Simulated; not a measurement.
An input:

Input:
```yaml
crystal:
  lattice:
    - [0.0, 2.2361028873, 2.2361028873]
    - [2.2361028873, 0.0, 2.2361028873]
    - [2.2361028873, 2.2361028873, 0.0]
  atoms:
    - { symbol: Sc, position: [0.0, 0.0, 0.0] }
kpoints:
  mp_grid: { grid: [16, 16, 16] }
  band_path:
    path:
      - [[0.0, 0.0, 0.0], [0.5, 0.0, 0.5], [0.625, 0.25, 0.625]]  # Γ-X-U
      - [[0.375, 0.375, 0.75], [0.0, 0.0, 0.0], [0.5, 0.5, 0.5], [0.5, 0.25, 0.75], [0.5, 0.0, 0.5]]  # K-Γ-L-W-X
    npoints: 18
basis: { xc_grid: 2 }
hamiltonian:
  xc: lda
  pseudopotentials: { kind: paw }
scf:
  n_extra_bands: 8
  convergence: { dr2_threshold: 0.0000000001 }
  occupations: { method: gaussian, width: 0.1 }
checkpoint: { write: metal.run }
output:
  forces: true
  stress: true
  eigenvalues: true
  cutoff_correction: 700 eV
  dos:
    e_range: [-15.0, 12.0]
    de: 0.05
    nscf_kmesh: { grid: [24, 24, 24] }
    projected: { site_lists: { cell: [Sc] } }
```

**Question.** How many symmetry operations and irreducible k-points will the run report?

**Answer.** 48 operations, 145 of 4096 k-points.

**Question.** With a cutoff of 420 eV, how many plane waves at Γ?

**Answer.** 411.

It took around 11 core-seconds (rough) on shared server cores.

Space group Fm-3m (fcc (Cu type)). The workflow started from an entry of the Crystallography Open Database (COD), which files this formula under 2 space groups. It is not the phase usual at ambient conditions (space group No. 194). The LDA relaxation kept the symmetry of its start; whether a distortion lowers the energy is not shown. The run is not spin-polarised.

Potentials: the later of the program's two PAW sets.

The program is a plane-wave DFT code.
